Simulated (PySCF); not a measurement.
A molecule has these computed properties:

- dipole moment (PBE/def2-TZVPD, PySCF; gas phase, geometry B3LYP-D3(BJ)/def2-SVP): 0.00 D
- dipole moment (ωB97X/def2-TZVPD, PySCF; gas phase, geometry PBE0-D3(BJ)/def2-SVP): 0.00 D
- mean static polarisability (PBE/def2-TZVPD, PySCF; gas phase, geometry B3LYP-D3(BJ)/def2-SVP): 37.3 bohr³
- mean static polarisability (ωB97X/def2-TZVPD, PySCF; gas phase, geometry PBE0-D3(BJ)/def2-SVP): 31.0 bohr³
- dipole moment (CAM-B3LYP/def2-TZVPD, PySCF; gas phase, geometry B3LYP-D3(BJ)/def2-SVP): 0.00 D
- mean static polarisability (CAM-B3LYP/def2-TZVPD, PySCF; gas phase, geometry B3LYP-D3(BJ)/def2-SVP): 30.9 bohr³

### Question
Which substance is it?
A. F3Ti (SMILES [F][Ti]([F])[F], multiplicity 2)
B. H3ITi (SMILES [TiH3][I])
C. Cl3Ti (SMILES [Cl][Ti]([Cl])[Cl], multiplicity 2)
D. CH6Ti (SMILES [CH3][TiH3])

### Answer
A, F3Ti (SMILES [F][Ti]([F])[F], multiplicity 2). The others differ: CH6Ti (SMILES [CH3][TiH3]), at a stationary geometry that is not an energy minimum, has dipole moment 1.18 D (PBE/def2-TZVPD, PySCF; gas phase, geometry B3LYP-D3(BJ)/def2-TZVP) and dipole moment 1.09 D (ωB97X/def2-TZVPD, PySCF; gas phase, geometry B3LYP-D3(BJ)/def2-TZVP); Cl3Ti (SMILES [Cl][Ti]([Cl])[Cl], multiplicity 2) has mean static polarisability 75.8 bohr³ (ωB97X/def2-TZVPD, PySCF) and mean static polarisability 83.5 bohr³ (PBE/def2-TZVPD, PySCF; gas phase, geometry PBE0-D3(BJ)/def2-SVP); H3ITi (SMILES [TiH3][I]) has dipole moment 0.20 D (PBE/def2-TZVPD, PySCF; gas phase, geometry PBE0-D3(BJ)/def2-TZVP) and mean static polarisability 83.3 bohr³ (PBE/def2-TZVPD, PySCF; gas phase, geometry PBE0-D3(BJ)/def2-TZVP).
